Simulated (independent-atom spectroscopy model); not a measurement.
Simulated ion backscattering from a thin film (Rutherford cross sections with L'Ecuyer screening, mean atomic weights, no energy loss or resonances); ideal resolution, and atoms about as light as the ion give no peak. Conditions: 0.2 MeV ¹H ions, scattering angle 165°.

Q: Which composition gives this spectrum?

```csv
energy (keV),relative intensity
172.7,3.0
189.7,38.0
194.9,100.0
```

In this model the signal per atom, relative to the largest, is 0.0449 for the peak at 172.7, 0.285 for the peak at 189.7, 1.00 for the peak at 194.9.

A. Eu₃Al₂As₄
B. Eu₂Al₂As₃
C. Eu₂Al₂As
D. Eu₂Al₃As₅

A: A. Assignments: 172.7 Al, 189.7 As, 194.9 Eu. Intensity over signal per atom gives Al 3.0/0.0449 ≈ 67, As 38.0/0.285 ≈ 130, Eu 100.0/1.00 ≈ 100, in the ratio 2 : 4 : 3.
